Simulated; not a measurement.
SiO2:
Space group R-3m, hexagonal axes (No. 166); a = b = 13.606 Å, c = 14.824 Å, α = β = 90.00°, γ = 120.00°

```
atom  site  symmetry       x       y       z
----  ----  --------  ------  ------  ------
Si     36i         1  0.0001  0.2287  0.1045
O      18f        .2  0.0000  0.2621  0.0000
O      18h        .m  0.1990  0.0995  0.1218
O      18h        .m  0.1198  0.2395  0.1306
O      18g        .2  0.3519  0.3519  0.5000
```
(The calculation used a cell of 36 atoms; values per cell refer to that cell.)

Relaxed at zero pressure with the unnamed program at the r²SCAN level (PAW).

### Question
The volume is raised by 3 % and shape and atoms relax at that volume. What pressure results, and how do the axes share the change?

### Answer
-2.1 GPa; a 0.6 %, b 0.6 %, c 1.7 %; the energy rises by 4 meV/atom.

### Question
The gap sampled on the k-mesh is 6.58 eV before. And after?

### Answer
6.49 eV.

### Question
Give the new structure.

### Answer

Space group R-3m, hexagonal axes (No. 166); a = b = 13.6913 Å, c = 15.0800 Å, α = β = 90.00°, γ = 120.00°

```
atom  site  symmetry       x       y       z
----  ----  --------  ------  ------  ------
Si     36i         1  0.2292  0.0003  0.1028
O      18f        .2  0.0000  0.2642  0.0000
O      18h        .m  0.1983  0.0991  0.1172
O      18h        .m  0.1201  0.2401  0.1269
O      18g        .2  0.3559  0.3559  0.5000
```

The phase is kept; no other phase was compared at this pressure.

The workflow started from a Materials Project entry (that database holds measured and hypothetical structures alike); the Crystallography Open Database copy checked does not list it. It is not the phase usual at ambient conditions (space group No. 92, 152, 154). The cell was relaxed with r²SCAN under the symmetry of its start; its stability against distortions is not shown here.

Potentials: the earlier of the program's two PAW sets. The files were generated under PBE; for other functionals the program regenerates the frozen cores, and for LDA and PBEsol the local potential too.
